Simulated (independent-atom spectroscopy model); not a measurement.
Calculated thin-foil intensities (RBEB ionisation, xraylib yields and rates) for an ideal detector. Only a fixed set of main lines is modelled (Kα, Kβ; from Sc Lℓ, Lη, Lα, Lβ1-4,6,15, Lγ1-3; from Gd Mα and Mβ, which are rough), and Siegbahn partners within 80 eV are merged at their weighted mean. Lines under 0.5 % are left out. Conditions: 300 keV beam, spectrum up to 20 keV.

Q: Which composition gives this spectrum?

```
energy (keV)  relative intensity
       1.120                 4.3
       1.155                 1.6
       1.239                57.2
       1.272                22.2
       1.282                92.5
       1.317                39.1
       1.384                 5.5
       2.503                 3.7
       2.660                 1.1
       2.838               100.0
       2.990                37.2
       3.062                 8.6
       3.087                0.69
       3.172                 8.1
       3.329                 3.1
       3.553                 1.5
       5.546                 3.9
       6.269                94.3
       6.284                 1.1
       6.940                 8.2
       6.977                42.0
       7.097                11.5
       7.116                0.92
       7.367                15.9
       8.105                 7.3
       8.413                 4.8
      10.532                81.2
      11.724                11.9
```

In this model the signal per atom, relative to the largest, is 0.925 for the peak at 1.282, 0.943 for the peak at 6.269, 1.00 for the peak at 2.838.

A. Tb₂As₂Pd₃
B. Tb₂As₂Pd
C. TbAsPd
D. Tb₂As₃Pd

A: C. Assignments: 1.120 As Lℓ, 1.155 As Lη, 1.239 Tb Mα1,2, 1.272 Tb Mβ, 1.282 As Lα1,2, 1.317 As Lβ1, 1.384 As Lβ3,4, 2.503 Pd Lℓ, 2.660 Pd Lη, 2.838 Pd Lα1,2, 2.990 Pd Lβ1, 3.062 Pd Lβ3,4, 3.087 Pd Lβ6, 3.172 Pd Lβ2,15, 3.329 Pd Lγ1, 3.553 Pd Lγ2,3, 5.546 Tb Lℓ, 6.269 Tb Lα1,2, 6.284 Tb Lη, 6.940 Tb Lβ4, 6.977 Tb Lβ1, 7.097 Tb Lβ3, 7.116 Tb Lβ6, 7.367 Tb Lβ2,15, 8.105 Tb Lγ1, 8.413 Tb Lγ2,3, 10.532 As Kα1,2, 11.724 As Kβ1,3. Intensity over signal per atom gives As 92.5/0.925 ≈ 100, Tb 94.3/0.943 ≈ 100, Pd 100.0/1.00 ≈ 100, in the ratio 1 : 1 : 1.
